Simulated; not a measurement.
Pr:
```
Pr
1.0
   -1.92066     1.92066     2.60245
    1.92066    -1.92066     2.60245
    1.92066     1.92066    -2.60245
Pr
1
Direct
  0.50000   0.50000   0.00000
```
The run started spin-polarised and ended ferromagnetic.

Relaxed with r²SCAN. Special points in fractions of this cell's reciprocal vectors: Γ (0.000, 0.000, 0.000); X (0.000, 0.000, 0.500); P (0.250, 0.250, 0.250); N (0.000, 0.500, 0.000); M (0.500, 0.500, -0.500); S (0.386, 0.614, -0.386); S0 (-0.386, 0.386, 0.386); R (-0.272, 0.272, 0.500); G (0.500, 0.500, -0.272).

List the band energies nearest the Fermi level at these points for r²SCAN (plane waves, PAW).

In eV from the Fermi level; about four levels below and three above (degenerate sets whole), none deeper than 8.9 eV; points with the same levels are listed once.

| k | below | above |
|---|---|---|
| Γ ↑ | -4.20 -0.61 -0.61 -0.48 | 1.33 1.33 1.48 1.48 |
| X ↑ | -1.87 -1.68 -0.57 -0.47 | 0.09 1.16 1.21 |
| P ↑ | -0.72 -0.72 -0.68 | 0.09 0.24 0.24 |
| N ↑ | -2.33 -0.64 -0.44 -0.09 | 1.09 1.14 1.40 |
| M ↑ | -1.84 -1.81 -0.41 -0.41 | 0.12 1.17 1.17 |
| S ↑ | -1.54 -0.95 -0.41 -0.28 | 0.09 1.08 1.12 |
| R ↑ | -0.99 -0.78 -0.24 -0.12 | 0.10 0.22 0.90 |
| Γ ↓ | -3.08 | 2.39 2.39 2.46 |
| X ↓ | -1.72 -0.02 | 2.40 2.44 2.46 |
| P ↓ | -0.51 | 1.51 1.51 2.04 |
| N ↓ | -0.77 | 1.74 1.88 2.22 |
| M ↓ | -1.77 -0.28 | 2.33 2.33 2.43 |
| S ↓ | -1.12 | 0.32 2.22 2.32 |
| R ↓ | -0.78 | 1.01 1.76 1.93 |

Space group I4/mmm (body-centred tetragonal). The first step of the workflow began from a Materials Project structure, measured or hypothetical; the Crystallography Open Database copy checked does not list it. It is not the phase usual at ambient conditions (space group No. 194). The cell was relaxed with r²SCAN under the symmetry of its start; whether a distortion lowers the energy is not shown. The final state is ferromagnetic, the only order run, not a proven ground state. The cell computed holds one magnetic atom, so no antiferromagnetic order was within reach. Caveat: open 4f shells can settle in a state that is not the lowest. Other orbital occupations within this spin state were not tried. No Hubbard U is applied. Scalar-relativistic: spin–orbit coupling is off unless named, which matters more the heavier the elements.

Potentials: the later of the program's two PAW sets.
